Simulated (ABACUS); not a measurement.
Band structure of TaN (P-62m, 6 atoms in the cell; from Materials Project mp-1279).

```
TaN
1.0
    5.20850     0.00000     0.00000
   -2.60425     4.51069     0.00000
    0.00000     0.00000     2.91475
Ta N
3 3
Direct
  0.00000   0.00000   0.00000
  0.33333   0.66667   0.50000
  0.66667   0.33333   0.50000
  0.39239   0.00000   0.00000
  0.60761   0.60761   0.00000
  0.00000   0.39239   0.00000
```

Method: PBEsol, PseudoDojo 0.4 standard norm-conserving PBEsol (tails mended) pseudopotentials (plane waves; ABACUS 3.10.1).

Settings: KPT = Gamma 5 5 7 0 0 0; basis_type = pw; ecutwfc = 84 Ry; smearing_method = fd; smearing_sigma = 0.00367493 Ry; potentials = PseudoDojo 0.4 standard norm-conserving PBEsol (tails mended); symmetry = 1; symmetry_prec = 1e-05; nbands = 33; ks_solver = dav; scf_nmax = 100; scf_thr = 1.0e-09 Ry; mixing_type = broyden; mixing_beta = 0.7.

Spin-orbit coupling is left out, which matters for bands and gaps with elements this heavy. The structure comes from a collection of computed structures, made at another level of theory; the collection holds predicted forms beside known ones. No clean gap shows at this smearing width and mesh (spacing up to 0.31 Å⁻¹); the mesh is coarse for partly filled bands, so the values carry mesh errors.

Points are given in units of this cell's reciprocal vectors. Levels in eV from the Fermi level, bands 24 to 31:
```tsv
point	24	25	26	27	28	29	30	31
Γ (0 0 0)	-4.23	-3.33	-1.92	-0.92	-0.92	0.58	0.58	1.78
M (0.5 0 0)	-3.89	-3.84	-2.84	-2.63	1.18	1.79	1.90	2.40
K (0.333 0.333 0)	-4.04	-3.68	-2.59	-2.59	1.19	1.66	1.66	2.03
A (0 0 0.5)	-4.34	-2.84	-2.84	1.89	1.89	1.99	2.17	2.17
L (0.5 0 0.5)	-4.00	-3.23	-1.94	-0.94	0.50	1.34	3.22	3.27
H (0.333 0.333 0.5)	-4.01	-2.53	-2.53	-1.70	2.49	2.49	2.53	2.59
```

2 bands cross the Fermi level along this path, so the cell has no gap at this level.

The Fermi level comes from the SCF mesh, which can miss band crossings, so its place against them is uncertain.

“Tails mended”: in these copies of the files the far tail of each local potential was reset to the Coulomb form.
